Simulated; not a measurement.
The relaxed structure here is a generated cell of Pt: the first start was made by placing the elements on the sites of a structure type, and the end was not matched to a known phase here, so it may be hypothetical. Known forms of Pt include space group No. 225.

A relaxed structure of Pt. Space group I4₁/amd (No. 141), AFLOW prototype A_tI4_141_a (A5, as in Sn). These are r2SCAN (plane waves to 500 eV, PAW, scalar-relativistic) values and carry that method's errors.

```cif
data_Pt4
_chemical_formula_sum 'Pt4'
_space_group_name_H-M_alt 'I41/amd :1'
_space_group_IT_number 141
_space_group_name_Hall 'I 4bw 2bw -1bw'
_cell_length_a 4.99959
_cell_length_b 4.99959
_cell_length_c 2.68577
_cell_angle_alpha 90.000
_cell_angle_beta 90.000
_cell_angle_gamma 90.000
loop_
_atom_site_label
_atom_site_type_symbol
_atom_site_symmetry_multiplicity
_atom_site_Wyckoff_symbol
_atom_site_fract_x
_atom_site_fract_y
_atom_site_fract_z
_atom_site_occupancy
Pt1 Pt 4 a 0.00000 0.00000 0.00000 1
```
(The calculation used a cell of 2 atoms; values per cell refer to that cell.)

Volume per atom: 16.78 Å³
Band gap: no gap (metallic)
Density of states at the Fermi level: about 0.99 states/eV/atom (0.05 eV Fermi–Dirac broadening, 19×19×19 k-mesh)
Shortest distances: Pt–Pt 2.59 Å
k-mesh: 19×19×19

No spin polarisation in the result.

The run could not lower the symmetry of its start; a shaken copy of this end point relaxes with r2SCAN to P6/mmm (No. 191), 0.18 eV/atom lower.
